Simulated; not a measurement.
Al$_{2}$O$_{3}$:
Space group R-3, hexagonal axes (No. 148); a = 4.8019 Å, b = 4.8019 Å, c = 13.4053 Å, α = 90.00°, β = 90.00°, γ = 120.00°

```
atom  site  symmetry       x       y       z
----  ----  --------  ------  ------  ------
Al      3a       -3.  0.0000  0.0000  0.0000
Al      3b       -3.  0.0000  0.0000  0.5000
Al      6c        3.  0.0000  0.0000  0.3067
O      18f         1  0.0328  0.3543  0.0748
```
(The calculation used a cell of 10 atoms; values per cell refer to that cell.)

Relaxed at zero pressure with the unnamed program at the r²SCAN level (PAW).

Task: The volume is raised by 9 % and shape and atoms relax at that volume. What pressure results, and how do the axes share the change?

Result: -14.9 GPa; a 2.4 %, b 2.4 %, c 4.0 %; the energy rises by 40 meV/atom.

Task: The gap sampled on the k-mesh is 6.90 eV before. And after?

Result: 5.97 eV.

Task: Give the new structure.

Result: 
Space group R-3, hexagonal axes (No. 148); a = b = 4.916 Å, c = 13.939 Å, α = β = 90.00°, γ = 120.00°

| atom | site | symmetry | x | y | z |
|---|---|---|---|---|---|
| Al | 3a | -3. | 0.0000 | 0.0000 | 0.0000 |
| Al | 3b | -3. | 0.0000 | 0.0000 | 0.5000 |
| Al | 6c | 3. | 0.0000 | 0.0000 | 0.3092 |
| O | 18f | 1 | 0.0242 | 0.3672 | 0.2607 |

The O site is listed in a mirrored, equivalent description of the crystal, so its coordinates can't be compared directly with those of the starting structure; the O atoms move only slightly. The phase is kept; no other phase was compared at this pressure.

The first step of the workflow began from a Materials Project structure, measured or hypothetical; the Crystallography Open Database copy checked does not list it. It is not the phase usual at ambient conditions (space group No. 167). The cell was relaxed with r²SCAN under the symmetry of its start; whether a distortion lowers the energy is not shown.

Potentials: the later of the program's two PAW sets.
